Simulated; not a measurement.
The computed numbers are results of PBEsol, scalar-relativistic (no spin polarisation) in a plane-wave PAW code at 600 eV, Γ-centred 8×8×8 mesh, 0.05 eV Gaussian smearing; PAW files: the program's generated set soft_2.

A crystal of composition XBi, relaxed at this level of theory, gives this pattern between 10° and 80°.

Cu Kα1 powder pattern (kinematic, no thermal factors).
2θ (°) (relative intensity): 22.08 (37), 30.48 (100), 38.74 (36), 42.21 (9), 45.04 (6), 48.13 (10), 50.08 (26), 58.62 (22), 60.89 (5), 63.43 (4), 65.06 (25), 69.92 (10), 70.13 (7), 76.86 (5)

Question: Which lattice and cell does the pattern come from?

Answer: Hexagonal, space group P-6m2 (No. 187), a = 4.644 Å, b = 4.644 Å, c = 4.279 Å, α = 90.00°, β = 90.00°, γ = 120.00°. The line positions fix the lattice at most, not the space group, and lines under 1 % of the strongest aren't listed; this is the group of the computed cell.

The calculation on XBi, where X is one element, gave:

```json
{
 "Band gap": "zero (semimetal)",
 "Density of states at the Fermi level": "about 0.0005 states/(eV·atom) (so small a value isn't resolved on this mesh)",
 "f electrons (orthogonalised atomic orbitals)": "X 0.38",
 "Formation energy from the elements (0 K, uncorrected)": "-0.81 eV/atom",
 "Bulk modulus (Birch–Murnaghan)": "44 GPa",
 "Pressure derivative B0′": "4.1"
}
```

Sites: X on 1a, Bi on 1f.

Question: Which element is X?
A. Pa
B. Ra
C. Ac
D. Fr

Answer: C. X is Ac, so the compound is AcBi.

The structure was built from a prototype; whether the compound forms in it isn't claimed.

Scalar-relativistic only: spin–orbit splittings of the heavy atoms' levels are missing.

Wall times with 2 atoms in the input, where recorded: PBEsol fixed-volume relaxation (4 runs), 28 to 29 s each; PBEsol single point, 41 s. They ran on 4 threads (processor not recorded). Launch command: `dft run input.yaml --threads 4 --pin off --max-ram 4096MiB --backend cpu --events-out ev --progress --plain --runs-dir out`. The times give a sense of scale, and aren't a controlled comparison. The program was a development build.
